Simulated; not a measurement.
A starting guess for MoP:

```xyz
4
Lattice="4.0356 0.0000 0.0000 -2.0178 3.4949 0.0000 0.0000 0.0000 5.6246" Properties=species:S:1:pos:R:3 pbc="T T T"
Mo     0.0000     0.0000     0.0000
Mo     0.0000     0.0000     2.8123
P      0.0000     2.3300     1.4062
P      2.0178     1.1650     4.2185
```

Q: What pressure does DFT-PBE with PAW potentials find here?

A: -24.9 GPa.

Q: Cell and atoms are relaxed under the start's symmetry. What changes?

A: The volume shrinks by 26.6 % and the energy changes by -817 meV/atom; space group P6_3/mmc. Structure at the end of this first relaxation, on a coarse k-mesh:
```xyz
4
Lattice="3.2336 0.0000 0.0000 -1.6168 2.8004 0.0000 0.0000 0.0000 6.4261" Properties=species:S:1:pos:R:3 pbc="T T T"
Mo     0.0000     0.0000     0.0000
Mo     0.0000     0.0000     3.2131
P      0.0000     1.8669     1.6065
P      1.6168     0.9335     4.8196
```

A made-up cell: these elements were put on the sites of a structure type; neither database checked (COD, Materials Project) lists it. COD files the formula under space group No. 187, so this cell is another polymorph or a model. Its standing as an ambient phase is unchecked. The PBE relaxation kept the symmetry of its start; its stability against distortions is not shown here. No spin polarisation was allowed.

Potentials: the later of the program's two PAW sets.
